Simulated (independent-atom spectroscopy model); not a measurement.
## Ion backscattering of Ca₃Ga₂P₄

Material: Ca₃Ga₂P₄, density 3.172 g/cm³ (from a DFT-relaxed cell). Calculated for a thin film: kinematic factor at the mean atomic weight, Rutherford cross section in the laboratory frame with L'Ecuyer screening, area = atoms × cross section. Energy loss, isotope splitting and nuclear resonances are left out, resolution is ideal, and atoms about as light as the ion give no peak.

Conditions: 3 MeV ⁷Li ions, scattering angle 170°.

```
energy (keV)  assignment  relative intensity  kinematic factor  cross section (b/sr)
        1201           P                43.2            0.4005                 0.266
        1486          Ca                60.0            0.4955                 0.493
        2009          Ga               100.0            0.6698                  1.23
```

Q: How do the shares of the listed intensity compare with the atomic fractions?

A: Ga: 49.2 % of the intensity, 22.2 % of the atoms; Ca: 29.5 % of the intensity, 33.3 % of the atoms; P: 21.3 % of the intensity, 44.4 % of the atoms. The Rutherford cross section grows roughly as Z².
